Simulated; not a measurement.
Polymorphs of CaRuO

Computed with DFT PBE, scalar-relativistic, plane waves, PAW. Settings: cutoff 420 eV, Γ-centred meshes spaced at most about 0.3 Å⁻¹, and about 0.25 Å⁻¹ or finer for metals (2π included), Gaussian smearing. Spin is collinear in cells that carry moments; the others ran without spin or lost their moments.

The zero of energy is the elements' standard structures at the same level (O₂ as a molecule); no fitted shifts are applied.

These are static total energies at zero pressure. Only the structures computed here compete, so a lower one can exist. For metals, differences of a few meV/atom aren't resolved. Kohn–Sham gaps at this level usually fall short of measured ones. A magnetic state wasn't ruled out in cells without spin, among them P4/nmm. The magnetic state reached may not be the lowest.

Invented guesses were relaxed alike, and ends that match in structure, energy and magnetic state were merged. ΔE counts from the first row. Coordination counts O atoms around Ca and Ru (those within 1.25 times the shortest such distance or 1.15 times the sum of covalent radii, 1.27 where that leaves under three; a plus sign parts nearer from farther groups; the shortest distance is added where it exceeds 1.18 times the sum of covalent radii). The ends were matched against large subsets of the Crystallography Open Database and the Materials Project, so a missing match doesn't prove that a structure is unreported.

```tsv
#	reached from	type and space group	atoms	Å³/atom	coordination	ΔE (meV/atom)	gap on mesh (eV)	moments	in databases
1	a cell proposed by chemical analogy	Pnma (No. 62)	12	19.4	Ca 3, Ru 1	0	0.16	none	no match
2	a cell proposed by chemical analogy	P4/nmm (No. 129)	6	17.1	Ca 5, Ru 4 from 3.8 Å	35	0.00	none	no match
3	a cell proposed by chemical analogy	R-3m (No. 166)	6	19.7	Ca 3+1, Ru 4 from 3.8 Å	104	0.00	parallel, 0.6 μB	no match
4	KCN type (Cm), changed on relaxing	P4/mmm (No. 123)	3	15.3	Ca 4, Ru 2	105	0.00	none	no match
```

The lowest: Space group Pnma (No. 62), orthorhombic, a = 8.497 Å, b = 3.756 Å, c = 7.295 Å. Ca has 3 O at 2.28–2.30 Å, 5 Ru at 3.26–3.44 Å, 2 Ca at 3.52 Å, 2 Ca at 3.76 Å and 2 Ru at 3.78–3.86 Å; Ru has 1 O at 1.92 Å, 2 Ru at 2.31 Å and 5 Ca at 3.26–3.44 Å; O has 1 Ru at 1.92 Å and 3 Ca at 2.28–2.30 Å. Its energy over the elements is −1.170 eV/atom. A negative formation energy is needed for stability but isn't enough: competing phases decide. An observed structure of this formula, if there is one, may be missing.

```
Ca Ru O
1.0
     8.49673    0.00000    0.00000
     0.00000    3.75622    0.00000
     0.00000    0.00000    7.29474
Ca Ru O
4 4 4
Direct
  0.33968 0.75000 0.58175
  0.16032 0.25000 0.08175
  0.66032 0.25000 0.41825
  0.83968 0.75000 0.91825
  0.02543 0.25000 0.58740
  0.47457 0.75000 0.08740
  0.97457 0.75000 0.41260
  0.52543 0.25000 0.91260
  0.98312 0.25000 0.84641
  0.51688 0.75000 0.34641
  0.01688 0.75000 0.15359
  0.48312 0.25000 0.65359
```

The second: Space group P4/nmm (No. 129), tetragonal, a = 3.362 Å, c = 9.092 Å. Ca has 5 O at 2.35–2.38 Å, 8 Ca at 3.36–3.44 Å and 4 Ru at 3.71 Å; around Ru lie 4 Ru at 2.38 Å; O is surrounded by 5 Ca at 2.35–2.38 Å. Counting O atoms around Ca and Ru, the first has Ca 3, Ru 1 and the second has Ca 5, Ru 4 from 3.8 Å. Cells relaxed within their symmetry can be saddle points.

```
Ca Ru O
1.0
     3.36151    0.00000    0.00000
     0.00000    3.36151    0.00000
     0.00000    0.00000    9.09177
Ca Ru O
2 2 2
Direct
  0.00000 0.50000 0.36334
  0.50000 0.00000 0.63665
  0.50000 0.50000 0.00000
  0.00000 0.00000 0.00000
  0.00000 0.50000 0.62210
  0.50000 0.00000 0.37790
```

Some structure types and database cells were kept out of the candidates from the start, so a known form may be missing.
